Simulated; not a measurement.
## Calculated 119Sn Mössbauer parameters for SnO under strain

Cell: a diffraction structure from the COD, relaxed with PBE at fixed cell and then changed (z stretched by 3 %, ions relaxed).

```yaml
crystal:
  lattice:
    - [3.79860, 0.00000, 0.00000]
    - [0.00000, 3.79860, 0.00000]
    - [0.00000, 0.00000, 4.98602]
  atoms:
    - { symbol: Sn, position: [0.50000, 0.00000, 0.23621] }
    - { symbol: Sn, position: [0.00000, 0.50000, 0.76379] }
    - { symbol: O, position: [0.00000, 0.00000, 0.00000] }
    - { symbol: O, position: [0.50000, 0.50000, 0.00000] }
```

Sites (sets of like atoms) are named by element and the number of their first atom in this list.

Computed with an electronic-structure code: DFT, PBE, plane waves and PAW, scalar-relativistic, 420 eV cutoff, Γ-centred 12×12×10 k-points, Fermi–Dirac smearing 0.05 eV.

Isomer shifts (against SnO₂) follow from the electron density at the nucleus, δ = α(ρ − ρ₀), with α = 0.099 mm s⁻¹ a₀³ and ρ₀ = 183191.44 a₀⁻³ from a line fitted to 8 measured compounds at this level of theory (rms miss 0.12 mm/s). ΔE_Q = ½eQV_zz(1 + η²/3)^½ with Q = -0.132 b for the 23.9 keV state.

Question: Where do the absorption lines lie?

Answer: Sn (2 atoms a cell): δ = 2.71, |ΔE_Q| = 1.50 mm/s, a doublet at 1.97 and 3.46 mm/s.

The run finds no gap above 0.1 eV (a metal, or nearly one), so the gradients can move by 10 % or more with the k-mesh. Without spin–orbit coupling (the program notes it for Sn) the gradients can shift by some per cent, and by up to a factor of two, as the program warns. Semilocal functionals make gaps too small and can close them, so the real compound need not be a metal.

The relaxation (4 steps) took 26 s of wall time (26 s of CPU time) and 0.62 GiB at its peak, on 1 thread of Intel Xeon 6975P-C (Granite Rapids) (x86_64; 16 cores open to the job, memory cap 3.0 GiB, no GPU), a shared host with a load of 0.6 a core.
